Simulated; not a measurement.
Sn3Pd in a hypothetical Cu3Au-type cell (Pm-3m) at seven volumes, the unnamed program at the PBEsol level (PAW), scaled uniformly. One row is withheld.

| V (Å³/atom) | P (GPa) |
|---|---|
| 20.325 | 9.25 |
| 20.995 | 5.64 |
| 21.665 | 2.58 |
| 22.335 | 0.00 |
| 23.005 | ? |
| 23.675 | -3.97 |
| 24.345 | -5.47 |

Fit the shown pressures and predict the withheld one.

P = (3/2)B₀(x^(7/2) − x^(5/2))[1 + (3/4)(B′ − 4)(x − 1)] with x = (V₀/V)^(2/3). Least squares on the six rows gives V₀ = 22.338 Å³/atom, B₀ = 78.2 GPa, B′ = 4.78. At V = 23.005, x = 0.9806 and P = -2.14 GPa. The run itself gave -2.17 GPa.

The workflow started from an entry of the Crystallography Open Database (COD), which files this formula under 2 space groups. The entry is named atokite, but that mineral is Pd3Sn: the entry has Pd and Sn on each other's sites, so this tin-rich cell is hypothetical. The PBEsol relaxation kept the symmetry of its start. At this level the phase is dynamically unstable (imaginary phonons). The run is not spin-polarised. The volume moved by 42 % from the start of the relaxation. Scalar-relativistic: spin–orbit coupling is off unless named, which matters more the heavier the elements.

Potentials: the later of the program's two PAW sets.
